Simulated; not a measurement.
CsPbF₃:
```cif
data_CsF3Pb
_chemical_formula_sum 'Cs1 Pb1 F3'
_space_group_name_H-M_alt 'P 1'
_space_group_IT_number 1
_cell_length_a 4.81467
_cell_length_b 4.81467
_cell_length_c 4.81467
_cell_angle_alpha 90.000
_cell_angle_beta 90.000
_cell_angle_gamma 90.000
loop_
_space_group_symop_operation_xyz
  'x, y, z'
loop_
_atom_site_label
_atom_site_type_symbol
_atom_site_fract_x
_atom_site_fract_y
_atom_site_fract_z
_atom_site_occupancy
Cs1 Cs 0.50000 0.50000 0.50000 1
Pb1 Pb 0.00000 0.00000 0.00000 1
F1 F 0.00000 0.50000 0.00000 1
F2 F 0.50000 0.00000 0.00000 1
F3 F 0.00000 0.00000 0.50000 1
```

Relaxed with PBEsol.

Task: Which orbitals make up the states near the band edges at the PBEsol level (PAW)?

Result: Top 1 eV of the valence band: F 2p 57 %, Pb 6s 36 %, Pb 6p 5 %. Bottom 1 eV of the conduction band: Pb 6p 72 %, F 2p 7 %, Cs 6s 7 %, F 2s 6 %, outside the projected shells 6 %. Projections are on Löwdin-orthogonalised atomic valence shells; empty p or d shells of many metals are not among them.

Task: Tabulate the density of states.

Result: States/eV per cell of 5 atoms, in 0.25 eV bins, energy from the valence-band maximum.

```csv
E (eV),total,F 2p,Pb 6p,Cs 5p
-7.85,13.29,0.54,0.15,12.11
-7.60,1.62,0.33,0.03,0.73
-7.35,1.13,0.29,0.02,0.29
-7.10,0.55,0.15,0.01,0.09
-6.85,0.26,0.07,0.01,0.03
-6.60,0.13,0.03,0.00,0.01
-6.35,0.05,0.01,0.00,0.00
-6.10,0.01,0.00,0.00,0.00
-5.85,0.00,0.00,0.00,0.00
-5.60,0.00,0.00,0.00,0.00
-5.35,1.56,1.26,0.27,0.02
-5.10,4.65,3.79,0.75,0.05
-4.85,2.40,1.98,0.32,0.03
-4.60,2.31,1.92,0.26,0.03
-4.35,2.58,2.17,0.22,0.03
-4.10,8.46,7.54,0.35,0.09
-3.85,17.09,16.42,0.08,0.28
-3.60,21.49,21.00,0.08,0.19
-3.35,3.85,3.78,0.01,0.01
-3.10,0.35,0.26,0.01,0.00
-2.85,0.40,0.27,0.01,0.00
-2.60,0.50,0.32,0.02,0.00
-2.35,0.66,0.41,0.03,0.00
-2.10,0.99,0.61,0.04,0.00
-1.85,1.10,0.67,0.05,0.00
-1.60,1.00,0.59,0.05,0.00
-1.35,0.94,0.55,0.05,0.00
-1.10,0.85,0.49,0.04,0.00
-0.85,0.46,0.26,0.03,0.00
-0.60,0.25,0.14,0.01,0.00
-0.35,0.12,0.07,0.01,0.00
-0.10,0.02,0.01,0.00,0.00
0.15,0.00,0.00,0.00,0.00
0.40,0.00,0.00,0.00,0.00
0.65,0.00,0.00,0.00,0.00
0.90,0.00,0.00,0.00,0.00
1.15,0.00,0.00,0.00,0.00
1.40,0.00,0.00,0.00,0.00
1.65,0.00,0.00,0.00,0.00
1.90,0.00,0.00,0.00,0.00
2.15,0.00,0.00,0.00,0.00
2.40,0.00,0.00,0.00,0.00
2.65,0.06,0.00,0.05,0.00
2.90,0.52,0.01,0.43,0.00
3.15,1.28,0.08,0.94,0.01
3.40,3.10,0.24,2.16,0.04
3.65,2.96,0.26,2.04,0.04
3.90,2.22,0.23,1.43,0.02
4.15,2.12,0.22,1.27,0.02
4.40,1.71,0.18,1.06,0.01
4.65,2.07,0.22,1.27,0.01
4.90,2.73,0.24,1.24,0.01
5.15,2.50,0.27,1.31,0.01
5.40,3.71,0.42,1.84,0.01
5.65,3.65,0.19,0.66,0.00
5.90,2.49,0.13,0.49,0.00
6.15,3.23,0.11,0.46,0.01
6.40,4.14,0.07,0.34,0.01
6.65,4.17,0.06,0.22,0.00
6.90,5.74,0.06,0.17,0.00
7.15,4.33,0.05,0.25,0.00
7.40,2.72,0.04,0.19,0.00
```

Space group Pm-3m (cubic perovskite). The workflow started from a Materials Project entry (that database holds measured and hypothetical structures alike); the Crystallography Open Database files this formula in space group No. 221, but the cells were not matched. Whether it is the stable phase at ambient conditions was not checked. Symmetry was held in the PBEsol relaxation; whether a distortion lowers the energy is not shown. Scalar-relativistic: spin–orbit coupling is off unless named, which matters more the heavier the elements.

Potentials: the later of the program's two PAW sets.
